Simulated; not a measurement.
This cell of Al (space group P6_3/mmc) is off equilibrium:

```yaml
crystal:
  lattice:
    - [2.81720, 0.00000, 0.00000]
    - [-1.40860, 2.43977, 0.00000]
    - [0.00000, 0.00000, 9.82576]
  atoms:
    - { symbol: Al, position: [0.00000, 0.00000, 0.00000] }
    - { symbol: Al, position: [0.00000, 0.00000, 0.50000] }
    - { symbol: Al, position: [0.33333, 0.66667, 0.25000] }
    - { symbol: Al, position: [0.66667, 0.33333, 0.75000] }
```

Computed with PBEsol (plane waves to 420 eV, PAW, scalar-relativistic). k mesh 19×19×5 (Γ-centred), Fermi-Dirac smearing 0.05 eV. Energies are smeared free energies. Compression counts positive. With partly filled bands, the response to shear is sensitive to the k mesh, so small differences along c/a are uncertain. Al was relaxed with its symmetry unable to fall. The PAW data are the program's earlier set. This structure of Al comes from the Materials Project and wasn't matched to a measured cell, so whether it has been observed is unchecked; the measured ambient cells at hand have space group No. 225.

Problem. Give the stress tensor in GPa and the pressure.

Solution. 
```
   -1.4      0.0      0.0
    0.0     -1.4      0.0
    0.0      0.0     -4.7
```
The pressure, a third of the trace, is -2.5 GPa.

Problem. It is the relaxed cell deformed to V/V₀ = 1.040, (c/a)/(c/a)₀ = 1.053, c along z, fractional positions held. What is its energy relative to the relaxed cell?

Solution. 12 meV/atom.

(Under strain, the slope of the energy per volume gives the stress and its curvature an elastic modulus.)
